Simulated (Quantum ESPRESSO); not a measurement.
```yaml
crystal:
  lattice:
    - [6.10113, 0.00000, 0.00000]
    - [0.00000, 3.92342, 0.00000]
    - [0.00000, 0.00000, 7.83277]
  atoms:
    - { symbol: Li, position: [0.24984, 0.49683, 0.24852] }
    - { symbol: Li, position: [0.75016, 0.50317, 0.74852] }
    - { symbol: Li, position: [0.75016, 0.49683, 0.24852] }
    - { symbol: Li, position: [0.24984, 0.50317, 0.74852] }
    - { symbol: H, position: [0.00000, 0.01052, 0.93413] }
    - { symbol: H, position: [0.00000, 0.98948, 0.43413] }
    - { symbol: H, position: [0.50000, 0.87503, 0.49904] }
    - { symbol: H, position: [0.50000, 0.12497, 0.99904] }
    - { symbol: S, position: [0.00000, 0.00315, 0.76280] }
    - { symbol: S, position: [0.00000, 0.99685, 0.26280] }
    - { symbol: S, position: [0.50000, 0.53297, 0.49959] }
    - { symbol: S, position: [0.50000, 0.46703, 0.99959] }
```
Geometry: a computed entry of the Materials Project; it was not checked against measured cells. It is LiHS in Pmc2₁; whether this form has been observed was not checked. Stability against distortions was not tested. Forces on the atoms reach 0.24 eV/Å at this level.

A lattice sum over point charges, one formal value an element (Li +1, H +1, S -2), with no Sternheimer factor, costs far less than a self-consistent run. Taken along the main axis of each site's self-consistent tensor, it gives:

| site | V along that axis, point charges (a.u.) |
|---|---|
| H1 (atoms 5, 6) | -0.265 |
| H2 (atoms 7, 8) | -0.264 |
| S1 (atoms 9, 10) | 0.102 |
| S2 (atoms 11, 12) | 0.102 |

Task: How do the values of the PAW reconstruction of the field gradient on a scalar-relativistic PBE ground state (a modified build of Quantum ESPRESSO, JTH datasets) compare?

Result: 
```
site  Vzz, PAW (a.u.)  PAW over point charges
----  ---------------  ----------------------
H1              0.231                    -0.9
H2              0.232                    -0.9
S1              1.708                      17
S2              1.709                      17
```
Along that axis the sign differs on H1, H2.  Cores are frozen. Against all-electron runs on small test molecules, this scheme's |Vzz| missed by −3 to +1 % on H, −3 % on S.
